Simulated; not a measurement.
Al2BiSb, ordered on the zincblende lattice (P-4m2) with 4 atoms a cell: a one-shot G0W0 calculation (G0W0@LDA with 463 empty bands, a screening cutoff of 140 eV and a 4×4×2 mesh). Cell and atoms come from a relaxation with r2SCAN.

```yaml
crystal:
  lattice:
    - [4.4350566655, 0.0, 0.0]
    - [0.0, 4.4350566655, 0.0]
    - [0.0, 0.0, 6.2613654796]
  atoms:
    - { symbol: Sb, position: [0.0, 0.0, 0.0] }
    - { symbol: Al, position: [0.0, 0.5, 0.7565880019] }
    - { symbol: Bi, position: [0.5, 0.5, 0.5] }
    - { symbol: Al, position: [0.5, 0.0, 0.2434119981] }
kpoints:
  mp_grid: { grid: [4, 4, 2] }
hamiltonian:
  xc: lda
scf:
  occupations: { method: fixed }
gw:
  n_empty_bands: 463
  ecut_chi: 140
  qp_bands: [v2, c2]
  qp_kpoints: band_edges
  screening: { model: contour_deformation }
```

Some lines of the output have been replaced by numbered gaps.
```
Functional definition: SPW92
Crystal: 4 atoms, lattice volume = 123.159 Å³
Basis set: ecut = 420 eV, 2429 PW (Γ)
Bands: 22, of which v1, the nominal top of the filled ones, is band 18 counted from 1 (17 counted from 0)
Symmetry: 8 space group operations
Space group: P-4m2 (ITA 115)
k-points: 12 of 32
preconditioner: auto → Resta (q_TF=auto, 2.223 Å⁻¹)  ε∞=4.4  [insulator: Δε(μ)=0.371 eV  ℏωp=13.4 eV]
SCF 1 converged in 7 iterations: F = -19447.421579 eV  dr2 = 6.25e-8
Free energy (F): -19447.421579 eV
Fermi energy:    6.017485 eV
--- Per-component energies (eV) ---
  E_band       = -359.253155
  E_kinetic    = 557.173287
  E_local      = -3813.013530
  E_nonlocal   = 951.425699
  E_hartree    = 1519.536713
  E_xc         = -364.247449
  E_vxc        = -297.299894
  E_paw        = -15668.775872
  E_vpaw       = -796.619038
  E_ewald      = -2630.185257
  E_core_change = 0.665372
--- G₀W₀: contour deformation, 8 samples at zero and on the imaginary axis and 1 off it, 32 q-points, 463 empty bands' worth ---
    ik  band        ε_KS         Σx   Σc(E_QP)       V_xc       Z   E_QP_lin       E_QP  E_QP is
     0    17      6.0175  [1]
     0    18      6.0175   -14.5821     0.8055   -13.4858  0.7437     5.7233     5.7267  root
     0    19      6.3832   -10.3337    -3.7253   -14.3871  0.7478     6.7155     6.7113  root
     0    20      7.0644  [2]
     1    17      4.8266   -13.9496     1.2356   -12.3812  0.7291     4.4884     4.4937  root
     1    18      4.8266   -13.9496     1.2356   -12.3812  0.7291     4.4884     4.4937  root
     1    19      7.4299  [3]
     1    20      7.7016    -6.0603    -3.8674   -10.0008  0.7453     7.7749     7.7746  root
     2    17      4.8893  [4]
     2    18      5.8168   -14.5816     0.8912   -13.3903  0.7412     5.5129     5.5166  root
     2    19      7.4989    -5.9288    -3.8849    -9.8951  0.7478     7.5805     7.5802  root
     2    20      7.9587    -8.8831    -3.9966   -13.1086  0.7372     8.1897     8.1875  root
     5    17      5.1271   -14.2826     1.0436   -12.9247  0.7350     4.8088     4.8129  root
     5    18      5.3258  [5]
     5    19      6.6326    -8.2134    -3.5770   -11.9473  0.7482     6.7903     6.7895  root
     5    20      6.9603    -7.9666    -3.7772   -11.9571  0.7470     7.1752     7.1736  root
     7    17      4.9889   -14.1549     1.0787   -12.7601  0.7330     4.6687     4.6728  root
     7    18      5.0876   -14.1579     1.0485   -12.7969  0.7331     4.7709     4.7751  root
     7    19      8.0907    -7.2399    -4.0514   -11.4492  0.7393     8.2496     8.2486  root
     7    20      8.3398  [6]
    10    17      3.8535   -13.9691     1.6284   -11.9894  0.7133     3.4957     3.5023  root
    10    18      3.9554   -13.9510     1.5501   -12.0463  0.7177     3.5942     3.6007  root
    10    19      6.8323    -5.5190    -3.6687    -9.1985  0.7531     6.8431     6.8430  root
    10    20      7.3010    -5.3222    -3.8004    -9.1479  0.7538     7.3264     7.3264  root
```

The points are ik 0 = (0, 0, 0) (Γ), ik 1 = (0, 0, -1/2), ik 2 = (0, 1/4, 0), ik 5 = (0, -1/2, -1/2), ik 7 = (1/4, 1/4, -1/2), ik 10 = (-1/2, -1/2, 0); band 18 is the last filled one.

**Question.** Fill in the blanks. They hold quasiparticle rows.

**Answer.**
```
[1]
     0    17      6.0175   -14.5821     0.8055   -13.4858  0.7437     5.7233     5.7267  root
[2]
     0    20      7.0644    -5.3764    -3.8129    -9.2282  0.7521     7.1033     7.1033  root
[3]
     1    19      7.4299    -6.2742    -3.8208   -10.1970  0.7450     7.5322     7.5319  root
[4]
     2    17      4.8893   -13.6278     1.0206   -12.3118  0.7320     4.5901     4.5939  root
[5]
     5    18      5.3258   -14.3581     1.0630   -12.9718  0.7364     4.9980     5.0025  root
[6]
     7    20      8.3398    -6.8460    -4.1150   -11.1163  0.7395     8.4960     8.4952  root
```
The trailing digits, and the zero of the energies, depend on the potentials and thresholds.

Command: `dft run input.yaml --threads 2 --pin off --max-ram 3686MiB --backend cpu --events-out ev --progress --plain --runs-dir out`.

**Question.** It ran on 2 threads of Arm Neoverse V1 (shared host). About how long did it take, and what peak of host memory did it reach?

**Answer.** About 6.5 min, with a peak of 1.7 GiB.

No spin polarisation. The prototype was imposed, so other structures may be more stable.

Spin-orbit coupling is left out; in compounds of Pb, Bi, Tl or Hg it can lower a gap by up to about 1 eV, split its edges or invert the bands.

For so narrow a gap this mesh doesn't settle the screening, and the bands and cutoff are finite.
